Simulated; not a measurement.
PtSe₂ (CdI2 type), relaxed with r²SCAN (plane waves, PAW): a = 3.717 Å, b = 3.717 Å, c = 5.829 Å, α = 90.00°, β = 90.00°, γ = 120.00°.

* **gap (eV)**: 0.55
* **ΔH_f (eV/atom)**: -0.46

Question: The same phase is relaxed and computed with PBE in the same code. What are the cell and these values now?

Answer: a = b = 3.752 Å, c = 6.481 Å, α = β = 90.00°, γ = 120.00°.

- gap (eV): 0.81
- ΔH_f (eV/atom): -0.40

Relaxed far from the usual cell of the phase: PtSe2, CdI2 type with PBE. Weakly bound layers, chains or molecules computed without a dispersion correction, so cells and soft constants are ill determined: PtSe2, CdI2 type with r²SCAN; PtSe2, CdI2 type with PBE. All cells were relaxed under the symmetry of their starts (and spin orders); stability against distortions was not tested throughout. Rows with no word on spin ran without spin polarisation. Spin–orbit coupling is left out wherever it is not named.

Potentials: the later of the program's two PAW sets.

The program is a plane-wave DFT code.

Formation energies count from the lowest solids of the elements computed at the same level, not from gases.
